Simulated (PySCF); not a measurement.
# What different calculations give for ClFMg (SMILES [F][Mg][Cl])

```
quantity                         value                   level  conditions
--------------------------  ----------  ----------------------  ----------
dipole moment                   0.07 D   PBE/def2-TZVPD, PySCF         [1]
dipole moment                   0.06 D  PBE0/def2-TZVPD, PySCF         [1]
highest occupied level        -7.68 eV   PBE/def2-TZVPD, PySCF         [1]
highest occupied level        -9.05 eV  PBE0/def2-TZVPD, PySCF         [1]
mean static polarisability  36.6 bohr³   PBE/def2-TZVPD, PySCF         [1]
mean static polarisability  33.5 bohr³  PBE0/def2-TZVPD, PySCF         [1]
orbital gap                    5.13 eV   PBE/def2-TZVPD, PySCF         [1]
orbital gap                    7.25 eV  PBE0/def2-TZVPD, PySCF         [1]
```

[1] gas phase, geometry B3LYP-D3(BJ)/def2-TZVP.

Levels differ between rows, so values are not all on one footing.
